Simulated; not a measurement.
Input file for the program:

Input:
```yaml
crystal:
  lattice:
    - [6.2714475512, 0.0, 0.0]
    - [0.0, 6.2714475512, 0.0]
    - [0.0, 0.0, 6.2714475512]
  atoms:
    - { symbol: Cs, position: [0.0, 0.0, 0.0] }
    - { symbol: Sn, position: [0.5, 0.5, 0.5] }
    - { symbol: I, position: [0.0, 0.5, 0.5] }
    - { symbol: I, position: [0.5, 0.5, 0.0] }
    - { symbol: I, position: [0.5, 0.0, 0.5] }
kpoints:
  mp_grid: { grid: [5, 5, 5] }
  band_path:
    path:
      - [[0.0, 0.0, 0.0], [0.0, 0.5, 0.0], [0.5, 0.5, 0.0], [0.0, 0.0, 0.0], [0.5, 0.5, 0.5], [0.0, 0.5, 0.0]]  # Γ-X-M-Γ-R-X
      - [[0.5, 0.5, 0.5], [0.5, 0.5, 0.0]]  # R-M
      - [VBM, CBM]
    npoints: 18
basis: { xc_grid: 2 }
hamiltonian:
  xc: pbe
  pseudopotentials: { kind: paw }
scf:
  n_extra_bands: 10
  convergence: { dr2_threshold: 0.0000000001 }
  occupations: { method: fixed }
checkpoint: { write: static.run }
output:
  forces: true
  stress: true
  eigenvalues: true
  cutoff_correction: 700 eV
  dos:
    e_range: [-15.0, 12.0]
    de: 0.05
    nscf_kmesh: { grid: [7, 7, 7] }
    projected: { site_lists: { cell: [Cs, I, Sn] } }
```

Output (shortened):

```
Pseudopotential: Cs, paw, valence charge 9
Pseudopotential: Sn, paw, valence charge 14
Pseudopotential: I, paw, valence charge 17
Functional definition: PBE
Crystal: 5 atoms, lattice volume = 246.663 Å³
Basis set: ecut = 420 eV, 4801 PW (Γ), exchange–correlation on 90×90×90 points (8 copies of the dense FFT grid, shifted against one another)
Bands: 47, of which v1, the nominal top of the filled ones, is band 37 counted from 1 (36 counted from 0)
Symmetry: 48 space group operations
Space group: Pm-3m (ITA 221), of the structure as read, at distance tolerance 6.3e-5 Å
k-points: 10 of 125
SCF iter   1: F=—  HF=-34238.514850 eV  |F-HF|=—  |Δ(HF+E_count)|=         —  Δρ=5.99e-4  dr2=1.60e-3  ethr=1.77e-3  ⟨swp⟩=5.9  Hψ=1656  notcnv=0  defer=69
preconditioner: auto → Resta (q_TF=auto, 2.232 Å⁻¹)
SCF iter   2: F=—  HF=-34238.514130 eV  |F-HF|=—  |Δ(HF+E_count)|=   7.20e-4  Δρ=3.94e-4  dr2=5.51e-4  ethr=2.17e-6  ⟨swp⟩=3.0  Hψ=1121  notcnv=0  defer=79
SCF iter   3: F=—  HF=-34238.514369 eV  |F-HF|=—  |Δ(HF+E_count)|=   2.39e-4  Δρ=1.36e-4  dr2=4.55e-5  ethr=7.45e-7  ⟨swp⟩=2.0  Hψ=835  notcnv=0  defer=78
SCF iter   4: F=—  HF=-34238.514482 eV  |F-HF|=—  |Δ(HF+E_count)|=   1.13e-4  Δρ=5.89e-5  dr2=1.00e-5  ethr=6.15e-8  ⟨swp⟩=2.0  Hψ=611  notcnv=0  defer=76
SCF iter   5: F=—  HF=-34238.514493 eV  |F-HF|=—  |Δ(HF+E_count)|=   1.09e-5  Δρ=1.07e-5  dr2=4.46e-7  ethr=1.36e-8  ⟨swp⟩=2.3  Hψ=701  notcnv=0  defer=75
SCF iter   6: F=—  HF=-34238.514465 eV  |F-HF|=—  |Δ(HF+E_count)|=   2.78e-5  Δρ=2.74e-6  dr2=2.60e-8  ethr=6.03e-10  ⟨swp⟩=2.7  Hψ=819  notcnv=0  defer=67
SCF iter   7: F=—  HF=-34238.514465 eV  |F-HF|=—  |Δ(HF+E_count)|=   3.96e-9  Δρ=8.71e-7  dr2=2.36e-9  ethr=3.52e-11  ⟨swp⟩=3.0  Hψ=869  notcnv=0  defer=67
SCF iter   8: F=-34238.514465 eV  HF=-34238.514465 eV  |F-HF|=8.73e-11  |Δ(HF+E_count)|=   3.83e-9  Δρ=1.54e-7  dr2=7.91e-11  ethr=1.00e-12  ⟨swp⟩=16.1  Hψ=3420  notcnv=0
SCF 1 converged in 8 iterations: F = -34238.514465 eV  dr2 = 7.91e-11
NSCF: frozen V_eff on 20 k-points
NSCF: frozen V_eff on 20 k-points
NSCF: frozen V_eff on 20 k-points
NSCF: frozen V_eff on 2 k-points
NSCF: frozen V_eff on 3 k-points
NSCF: frozen V_eff on 3 k-points
NSCF: frozen V_eff on 3 k-points
NSCF: frozen V_eff on 3 k-points
NSCF: frozen V_eff on 3 k-points
NSCF: frozen V_eff on 3 k-points
NSCF: frozen V_eff on 129 k-points
NSCF: frozen V_eff on 20 k-points
SCF converged after 8 iterations
Free energy (F): -34238.514465 eV
Harris-Foulkes:  -34238.514465 eV  (|F-HF|=8.73e-11)
Internal energy: -34238.514465 eV  (E = F + TS)
E sigma→0 (E₀):  -34238.514465 eV
Estimated correction to a cutoff of 700 eV: -0.003909 eV
Fermi energy:    4.017331 eV
--- Per-component energies (eV) ---
  E_band       = -1444.603462
  E_kinetic    = 891.538214
  E_local      = -8919.564251  (includes V_loc(G=0)·N_el)
  E_nonlocal   = -275.162328
  E_hartree    = 4542.808259
  E_xc         = -941.017014
  E_vxc        = -607.538941  (∫ρ·V_xc dr)
  E_paw        = -23647.948727  (= ΣΔE_a)
  E_vpaw       = -1619.492426  (= ΣTr[D̂ρ^β])
  E_aug_tail   = -0.000032  (compensation charges beyond the density's cutoff)
  E_ewald      = -5889.168586
  E_smearing   =  0.000000  (= −TS)
  E_closure    =  0.000000  (closes the sum)
  Σ components = -34238.514465   (vs F -34238.514465, Δ=0.00e0)
  [band-id]    e_kinetic+e_local+e_nonlocal+2·e_hartree+e_vxc+e_vpaw+e_augmentation_tail = -1444.603246   (vs E_band -1444.603462, Δ=2.17e-4)
--- Forces (eV/Å), atoms counted from 1 ---
  atom   1  Cs     0.00000000     0.00000000     0.00000000
  atom   2  Sn     0.00000000     0.00000000     0.00000000
  atom   3  I      0.00000000     0.00000000     0.00000000
  atom   4  I      0.00000000     0.00000000     0.00000000
  atom   5  I      0.00000000     0.00000000     0.00000000
  max |Σ_I F_I| component: 0.0 eV/Å
--- Stress (GPa, compression-positive) ---
        0.003168       0.000000       0.000000
        0.000000       0.003168       0.000000
        0.000000       0.000000       0.003168
  P = ⅓ Tr σ = 0.0032 GPa (0.032 kbar)
--- Band table (eV; the first three rows and the last of 10) ---
  k-point 0: bands = ["-40.1751", "-40.1749", "-40.1749", "-40.1347", "-40.1347", "-40.1347", "-40.1342", "-40.1342", "-40.1342", "-40.0225", "-40.0225", "-40.0225", "-40.0219", "-40.0219", "-40.0217", "-17.3413", "-17.1550", "-17.1550", "-17.1391", …
  k-point 1: bands = ["-40.1751", "-40.1749", "-40.1749", "-40.1347", "-40.1347", "-40.1347", "-40.1343", "-40.1343", "-40.1342", "-40.0225", "-40.0225", "-40.0225", "-40.0219", "-40.0219", "-40.0217", "-17.3411", "-17.1550", "-17.1547", "-17.1391", …
  k-point 2: bands = ["-40.1750", "-40.1749", "-40.1749", "-40.1347", "-40.1345", "-40.1345", "-40.1344", "-40.1344", "-40.1342", "-40.0225", "-40.0225", "-40.0225", "-40.0219", "-40.0219", "-40.0218", "-17.3410", "-17.1550", "-17.1540", "-17.1392", …
  k-point 9: bands = ["-40.1749", "-40.1749", "-40.1749", "-40.1345", "-40.1345", "-40.1345", "-40.1344", "-40.1344", "-40.1344", "-40.0225", "-40.0224", "-40.0224", "-40.0219", "-40.0219", "-40.0218", "-17.3404", "-17.1535", "-17.1535", "-17.1394", …
```

Cost: about 70 core-seconds (a rough figure) on shared cores.

This is a known high-temperature phase of the composition, computed here at zero pressure and temperature. The PBE relaxation kept the symmetry of its start; its stability against distortions is not shown here. The volume moved by 18 % from the start of the relaxation. The printed Fermi energy is the highest filled level on the 5×5×5 mesh, which misses R, where the valence-band maximum lies at 4.85 eV. Scalar-relativistic: spin–orbit coupling is off unless named, which matters more the heavier the elements.

Potentials: the later of the program's two PAW sets.

The program is a plane-wave DFT code.
